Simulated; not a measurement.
Data:

Starting cell, TaC (rock salt):

```
TaC
1.0
    0.00000     4.46231     4.46231
    2.23115     0.00000     2.23115
    2.23115     2.23115     0.00000
C Ta
2 2
Direct
  0.00000   0.00000   0.00000
  0.50000   0.00000   0.00000
  0.25000   0.50000   0.50000
  0.75000   0.50000   0.50000
```

Scan: atom 3 (Ta, nearest neighbour C at 2.231 Å; its periodic images, 3.2 Å or more away, move with it) is displaced towards the nearest neighbour, direction (-1.000, 0.000, 0.000) in Cartesian axes, by s. The other atoms stay.

Computed with r2SCAN (plane waves to 500 eV, PAW, scalar-relativistic). k mesh 7×14×14 (Γ-centred), Fermi-Dirac smearing 0.05 eV. E stands for the smeared free energy. With partly filled bands, energies and forces of such displacements shift with the k mesh and the smearing. Spin-orbit coupling is left out, though Ta is heavy. TaC is run without spin polarisation. TaC was relaxed with its symmetry unable to fall. The zero of ΔE is the undisplaced structure.

The scan covers s from -0.220 to 0.220 Å in 11 points.

Q: Is the energy the same for equal positive and negative displacements?

A: Even: the same for both signs. With its periodic images moving along, the atom's site symmetry in this cell is -3m.

Q: What force acts on the atom along the line at s = -0.220 Å?

A: 3.00 eV/Å.

Q: What is the energy change at s = 0.220 Å?

A: 271 meV/cell.

Q: What is the force constant k = d²E/ds² of this move at s = 0?

A: 8.66 eV/Å².

(For displaced atoms, the force is minus the slope of the energy, and its curvature is a force constant, which sets phonon frequencies.)
